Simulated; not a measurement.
NiSb (NiAs type, space group No. 194) at seven volumes, the unnamed program at the PBE level (PAW), shape and atoms relaxed at each. One row is withheld.

| V (Å³/atom) | P (GPa) |
|---|---|
| 16.054 | 13.48 |
| 16.584 | 8.16 |
| 17.113 | 3.70 |
| 17.642 | 0.00 |
| 18.171 | -3.09 |
| 18.701 | ? |
| 19.230 | -7.80 |

Q: Fit the shown pressures and predict the withheld one.

A: P = (3/2)B₀(x^(7/2) − x^(5/2))[1 + (3/4)(B′ − 4)(x − 1)] with x = (V₀/V)^(2/3). Least squares on the six rows gives V₀ = 17.642 Å³/atom, B₀ = 113 GPa, B′ = 5.06. At V = 18.701, x = 0.9619 and P = -5.69 GPa. The run itself gave -5.67 GPa.

Space group P6_3/mmc (NiAs type). Symmetry was held in the PBE relaxation. No spin polarisation was allowed. Spin–orbit coupling is left out wherever it is not named.

Potentials: the later of the program's two PAW sets.
